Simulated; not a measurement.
The cell whose phonons are given is a generated cell of Rh: the first start was made by placing the elements on the sites of a structure type, and the end was not matched to a known phase here, so it may be hypothetical. Known forms of Rh include space group No. 225.

Phonons of a relaxed structure of Rh by density-functional perturbation theory (low response-accuracy setting, no LO–TO term) at Γ and zone-boundary points with q components 0 or ½ of the primitive reciprocal vectors. These are PBE (plane waves to 420 eV, PAW, scalar-relativistic) values and carry that method's errors. Γ-centred k-mesh 20×20×20, Fermi–Dirac smearing 0.05 eV. The values are rounded to 5 cm⁻¹; in metals and narrow-gap cells they move by 10 % and more with mesh and smearing.

```
CELL_PARAMETERS angstrom
     -2.39421     2.39421     1.36141
      2.39421    -2.39421     1.36141
      2.39421     2.39421    -1.36141
ATOMIC_POSITIONS crystal
  Rh 0.75000 0.25000 0.50000
  Rh 0.00000 0.00000 0.00000
```

Space group I4₁/amd (No. 141), AFLOW prototype A_tI4_141_a (A5, as in Sn).

Problem. Are there soft modes? Where, and how strong?

Solution. It is dynamically unstable: imaginary modes at N (½, 0, 0) (70i cm⁻¹), X (½, ½, 0) (35i cm⁻¹), M (½, ½, ½) (35i cm⁻¹).

Problem. Give the phonon wavenumbers.

Solution. 
| q | wavenumbers (cm⁻¹; i marks imaginary) |
|---|---|
| Γ | 0 (×3), 145, 225 (×2) |
| N (½, 0, 0) | 70i, 85, 100, 195, 210, 215 |
| X (½, ½, 0) | 35i (×2), 165 (×2), 185 (×2) |
| M (½, ½, ½) | 35i (×2), 100 (×2), 240 (×2) |

No spin polarisation in the result.
